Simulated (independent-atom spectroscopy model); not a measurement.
Electron backscattering and penetration of Ta₂Si

Material: Ta₂Si, density 13.457 g/cm³ (from a DFT-relaxed cell). Simulated by single-scattering Monte Carlo in a thick homogeneous target (6000 tracks per energy, so values carry statistical noise): Dirac partial-wave elastic cross sections of free atoms and continuous slowing down by the Joy-Luo formula, without straggling or secondary electrons. Tracks are followed down to 3 % of the beam energy or 100 eV, whichever is larger.

Beam tilt 0° from the normal.

```
beam (keV)  backscatter coefficient  mean exit energy / beam energy  depth holding 99 % of tracks (nm)  median deposition depth (nm)  radius holding 90 % of exits (nm)
         5                     0.42                            0.75                                 93                            26                                 43
         7                     0.42                            0.75                                150                            43                                 74
        10                     0.45                            0.75                                250                            72                                130
```

Run: 0.72 s of CPU time on 1 thread of Intel(R) Xeon(R) Processor @ 2.60GHz (shared host), peak memory 0.87 GiB.
